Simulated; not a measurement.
AlAs (wurtzite, space group No. 186) at seven volumes, the unnamed program at the r²SCAN level (PAW), shape and atoms relaxed at each. One row is withheld.

```tsv
V (Å³/atom)	P (GPa)	gap on the k-mesh (eV)
20.826	8.70	2.09
21.513	?	?
22.200	2.46	2.12
22.886	0.00	2.13
23.573	-2.11	2.14
24.259	-3.90	2.07
24.946	-5.43	1.93
```

Q: Fit the shown pressures and predict the withheld one.

A: P = (3/2)B₀(x^(7/2) − x^(5/2))[1 + (3/4)(B′ − 4)(x − 1)] with x = (V₀/V)^(2/3). Least squares on the six rows gives V₀ = 22.886 Å³/atom, B₀ = 75.6 GPa, B′ = 4.22. At V = 21.513, x = 1.0421 and P = 5.33 GPa. The run itself gave 5.34 GPa.

Q: Do the same for the gap.

A: A parabola in y = ln(V/V₀) gives E_g = 2.14 + (-0.8)y + (-16)y² eV; at y = -0.0619 that is 2.13 eV. The run gave 2.11 eV. The shown gaps rise slowly with volume up to 23.573 Å³/atom and then fall fast, which points to a change of band edge. One parabola smooths over such a kink, so it is only a rough guide here.

Space group P6_3mc (wurtzite). The cell is a constructed one: a structure type filled with these elements; the Crystallography Open Database copy checked does not list it. It is not the phase usual at ambient conditions (space group No. 216). Symmetry was held in the r²SCAN relaxation; its stability against distortions is not shown here. Spin–orbit coupling is left out wherever it is not named.

Potentials: the later of the program's two PAW sets.
